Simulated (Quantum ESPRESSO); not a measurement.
pw.x input (Quantum ESPRESSO 7.5; PBE, PseudoDojo standard norm-conserving files, scalar-relativistic):

```
&CONTROL
  calculation = 'scf'
  pseudo_dir = './pseudo'
  outdir = './out'
  tprnfor = .true.
  tstress = .true.
/
&SYSTEM
  ibrav = 0
  nat = 4
  ntyp = 4
  ecutwfc = 78.0
  ecutrho = 312.0
  occupations = 'smearing'
  smearing = 'fd'
  degauss = 0.002
  nbnd = 18
/
&ELECTRONS
  conv_thr = 4e-10
/
ATOMIC_SPECIES
H 1.0080 H.upf
Al 26.9815 Al.upf
Ge 72.6300 Ge.upf
Sr 87.6200 Sr.upf
CELL_PARAMETERS angstrom
  4.232278582291   0.000000000000   0.000000000000
 -2.116139291146   3.665260768157   0.000000000000
  0.000000000000   0.000000000000   4.824182223000
ATOMIC_POSITIONS crystal
H   0.000000000000   0.000000000000   0.098981709800
Al   0.000000000000   0.000000000000   0.462659412400
Ge   0.666666666667   0.333333333333   0.561929540700
Sr   0.333333333333   0.666666666667   0.005629337100
K_POINTS automatic
9 9 6 0 0 0
```

End of the output:

```

[...]
     the Fermi energy is     8.6238 ev
!    total energy              =    -253.05831591 Ry
     estimated scf accuracy    <          2.1E-10 Ry
     smearing contrib. (-TS)   =      -0.00000001 Ry
     internal energy E=F+TS    =    -253.05831590 Ry
     The total energy is F=E-TS. E is the sum of the following terms:
     one-electron contribution =    -114.80943333 Ry
     hartree contribution      =      71.80262218 Ry
     xc contribution           =     -63.37056347 Ry
     ewald contribution        =    -146.68094128 Ry
     convergence has been achieved in   9 iterations
     Forces acting on atoms (cartesian axes, Ry/au):
     atom    1 type  1   force =     0.00000000    0.00000000    0.00216485
     atom    2 type  2   force =     0.00000000   -0.00000000   -0.00306179
     atom    3 type  3   force =     0.00000000    0.00000000    0.00034226
     atom    4 type  4   force =     0.00000000    0.00000000    0.00055468
     Total force =     0.003806     Total SCF correction =     0.000017
     Computing stress (Cartesian axis) and pressure
          total   stress  (Ry/bohr**3)                   (kbar)     P=       22.57
   0.00015342   0.00000000   0.00000000           22.57        0.00        0.00
   0.00000000   0.00015342   0.00000000            0.00       22.57        0.00
   0.00000000   0.00000000   0.00015342            0.00        0.00       22.57
```
In a gapped system the printed Fermi energy is only some level inside the gap.

Spin-orbit coupling is not included.

Geometry relaxed with PBEsol.
